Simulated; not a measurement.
hypothetical Ta (diamond)

```xyz
2
Lattice="0.0000 3.0017 3.0017 3.0017 0.0000 3.0017 3.0017 3.0017 0.0000" Properties=species:S:1:pos:R:3 pbc="T T T"
Ta     4.5026     4.5026     4.5026
Ta     3.0017     3.0017     3.0017
```

The slice is a {100} plane (indices of the conventional cell) through the point (0.750, 0.750, 0.750) (fractional), spanned by u = [100] and v = [0 1 -1] in vectors of this cell: u (4.25 Å) and v (4.25 Å, at 90° to u). It covers one period; positions are fractions (u, v).

Computed with PBEsol (plane waves to 420 eV, PAW, scalar-relativistic). k mesh 13×13×13. Inside the PAW spheres the values are not all-electron values, and peaks at nuclei hang on which shells count as valence. Spin-orbit coupling is left out, though Ta is heavy. Ta is run without spin polarisation. Ta was placed on the diamond prototype; in this space group it isn't among the measured cells at hand, so it is a hypothetical phase, unless it forms under other conditions; the measured ambient cells at hand have space group No. 229. Ta was relaxed with its symmetry unable to fall.

Q: Predict the map of the electron localisation function (ELF) on the slice.

A: 
```
|xxxx@@%=::-=+=-:::-=+=-::=#@@xxx|
|xxxx@@#=::-===-:::-===-::=#@@xxx|
|xxx@@%+-::-===-:::-===-::-+%@@xx|
|@@@@%*-:.:-===-:::-===-:.:-*%@@@|
|@@@%*=:..:-==--:::--==-:..:=*%@@|
|%%#+-:...:-=---:::---=-:...:-+#%|
|+==-:...::----:::::----::...:-==|
|-:::...::----:::.:::----::...:::|
|::::::::---:::.....:::---:::::::|
|----------:::.......:::---------|
|=======--:::...   ...:::--======|
|++====---::..       ..::---====+|
|=====---::..         ..::---====|
|-------::...         ...::------|
|:::::::::..           ..::::::::|
|::::::::...           ...:::::::|
|:::::::::..           ..::::::::|
|-------::...         ...::------|
|=====---::..         ..::---====|
|++====---::..       ..::---====+|
|=======--:::...   ...:::--======|
|----------:::.......:::---------|
|::::::::---:::.....:::---:::::::|
|-:::...::----:::.:::----::...:::|
|+==-:...::----:::::----::...:-==|
|%%#+-:...:-=---:::---=-:...:-+#%|
|@@@%*=:..:-==--:::--==-:..:=*%@@|
|@@@@%*-:.:-===-:::-===-:.:-*%@@@|
|xxx@@%+-::-===-:::-===-::-+%@@xx|
|xxxx@@#=::-===-:::-===-::=#@@xxx|
|xxxx@@%=::-=+=-:::-=+=-::=#@@xxx|
|xxxx@@%+-:-=+=-:::-=+=-:-+%@@xxx|
```
Scale: ten equal steps from 0.09 (start of ' ') to 0.71 (end of '@'), in the order ' .:-=+*#%@'. Values: electron localisation function (ELF). The map has 32 points along u (one character each, u = 0 at the left) and 32 along v (v = 0 in the bottom row). Points within 0.5 Å of a nucleus are blanked (x), as the pseudised field means little there.
